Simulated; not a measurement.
Given:

NiO:
```cif
data_Ni2O2
_chemical_formula_sum 'Ni2 O2'
_space_group_name_H-M_alt 'P 1'
_space_group_IT_number 1
_cell_length_a 5.01726
_cell_length_b 5.01726
_cell_length_c 5.01726
_cell_angle_alpha 33.871
_cell_angle_beta 33.871
_cell_angle_gamma 33.871
loop_
_space_group_symop_operation_xyz
  'x, y, z'
loop_
_atom_site_label
_atom_site_type_symbol
_atom_site_fract_x
_atom_site_fract_y
_atom_site_fract_z
_atom_site_occupancy
Ni1 Ni 0.00000 0.00000 0.00000 1
O1 O 0.75000 0.75000 0.75000 1
Ni2 Ni 0.50000 0.50000 0.50000 1
O2 O 0.25000 0.25000 0.25000 1
```
The run is spin-polarised; directions of the spins, atom by atom: ↑ 0 ↓ 0.

This is the PBEsol-relaxed structure.

**Question.** All from PBEsol in a plane-wave PAW code, unless another level is named. Give the Debye temperature from the elastic constants.

**Answer.** 532 K.

**Question.** And the highest zone-centre frequency (without LO–TO term)?

**Answer.** 53.5 meV.

Space group R-3m (nearly rock salt). The cell lies within 0.08 Å of space group Fm-3m (rock salt), so the lower symmetry may be a remainder of the relaxation or due to the spin order. The PBEsol relaxation kept the symmetry of its start, as lowered by the spin order. The final state is antiferromagnetic, chosen from 5 collinear starts compared on coarse meshes (ties went to the first, and starts can fall back to one state), not a proven ground state. Textbook magnetic order: antiferromagnetic. No Hubbard U is applied.

Potentials: the later of the program's two PAW sets.
